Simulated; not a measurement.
With PBEsol (plane waves, PAW), Tc in the dhcp (α-La type) structure (P6_3/mmc) relaxes to a = 2.724 Å, c = 8.723 Å. Tc on 2a has 12 nearest neighbours from 2.69 Å (cuboctahedral); Tc on 2c has 12 nearest neighbours from 2.69 Å (anticuboctahedral).

Electronic character: metallic (no gap).

The workflow started from a Materials Project entry (that database holds measured and hypothetical structures alike). Its sites differ from those of the usual phase in this space group: another stacking or structure type. Symmetry was held in the PBEsol relaxation; whether a distortion lowers the energy is not shown. The run is not spin-polarised. Axis ratios of metals converge slowly with the k-mesh, so a and c are less sure than the volume. Spin–orbit coupling is left out wherever it is not named.

Potentials: the later of the program's two PAW sets.
